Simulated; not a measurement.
AlB2:
```cif
data_AlB2
_chemical_formula_sum 'Al1 B2'
_space_group_name_H-M_alt 'P6/mmm'
_space_group_IT_number 191
_space_group_name_Hall '-P 6 2'
_cell_length_a 2.99786
_cell_length_b 2.99786
_cell_length_c 3.26382
_cell_angle_alpha 90.000
_cell_angle_beta 90.000
_cell_angle_gamma 120.000
loop_
_atom_site_label
_atom_site_type_symbol
_atom_site_symmetry_multiplicity
_atom_site_Wyckoff_symbol
_atom_site_fract_x
_atom_site_fract_y
_atom_site_fract_z
_atom_site_occupancy
Al1 Al 1 a 0.00000 0.00000 0.00000 1
B1 B 2 d 0.33333 0.66667 0.50000 1
```

Relaxed at zero pressure with the unnamed program at the PBEsol level (PAW).

### Question
The volume is raised by 9 % and shape and atoms relax at that volume. What pressure results, and how do the axes share the change?

### Answer
-13.3 GPa; a 2.2 %, b 2.2 %, c 4.3 %; the energy rises by 34 meV/atom.

### Question
Give the new structure.

### Answer

Space group P6/mmm (No. 191); a = b = 3.0648 Å, c = 3.4038 Å, α = β = 90.00°, γ = 120.00°

```json
[
 {"atom": "Al", "site": "1a", "symmetry": "6/mmm", "x": "0.0000", "y": "0.0000", "z": "0.0000"},
 {"atom": "B", "site": "2d", "symmetry": "-6m2", "x": "0.3333", "y": "0.6667", "z": "0.5000"}
]
```

The phase is kept; no other phase was compared at this pressure.

The cell was relaxed with PBEsol under the symmetry of its start; of distortions, only those at the zone centre were tested.

Potentials: the later of the program's two PAW sets.
